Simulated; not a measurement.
BN:
```
CELL_PARAMETERS angstrom
      4.51963     0.00000     0.00000
      0.00000     7.62110     0.00000
      0.00000     0.00000    26.00000
ATOMIC_POSITIONS crystal
  B  0.85863 0.59475 0.50000
  N  0.68029 0.75000 0.50000
  B  0.85863 0.90525 0.50000
  N  0.18415 0.90631 0.50000
  B  0.35861 0.75000 0.50000
  N  0.18415 0.59369 0.50000
  N  0.81585 0.09369 0.50000
  B  0.64139 0.25000 0.50000
  N  0.81585 0.40631 0.50000
  B  0.14137 0.40525 0.50000
  N  0.31971 0.25000 0.50000
  B  0.14137 0.09475 0.50000
```
The layer is periodic in x and y and isolated along z.

Relaxed with r²SCAN+D4. Independent particles, no excitons; A = (ω/c) L ε₂ for a thin sheet at normal incidence, 0.1 eV broadening.

**Question.** Tabulate the unnamed absorbance from the program at the r²SCAN+D4 level (PAW).

**Answer.** 

```tsv
E (eV)	A xx (%)	A yy (%)
0.2	0.0	0.0
0.4	0.0	0.0
0.6	0.0	0.0
0.8	0.0	0.0
1.0	0.0	0.0
1.2	0.0	0.0
1.4	0.0	0.0
1.6	0.0	0.0
1.8	0.0	0.0
2.0	0.0	0.0
2.2	0.0	0.0
2.4	0.0	0.0
2.6	0.0	0.0
2.8	0.0	0.0
3.0	0.0	0.0
3.2	0.0	0.0
3.4	0.0	0.0
3.6	0.0	0.0
3.8	0.0	0.9
4.0	0.0	3.2
4.2	0.0	3.0
4.4	0.1	3.1
4.6	0.3	3.4
4.8	2.1	4.8
5.0	3.5	12.5
5.2	4.9	6.7
5.4	8.1	3.9
5.6	9.1	3.5
5.8	8.9	3.6
6.0	5.5	2.5
6.2	4.2	1.8
6.4	1.7	7.0
6.6	1.3	5.4
6.8	1.4	2.7
7.0	6.0	4.4
7.2	6.1	4.3
7.4	3.4	4.2
7.6	3.2	5.2
7.8	3.9	5.1
8.0	3.7	4.8
```

Space group Pmma (biphenylene network-type). The layer was typed in or built on a layer type; whether it exists free-standing was not checked. It is flat by the symmetry kept. The cell was relaxed with r²SCAN+D4 under the symmetry of its start; its stability against distortions is not shown here.

Potentials: the later of the program's two PAW sets.
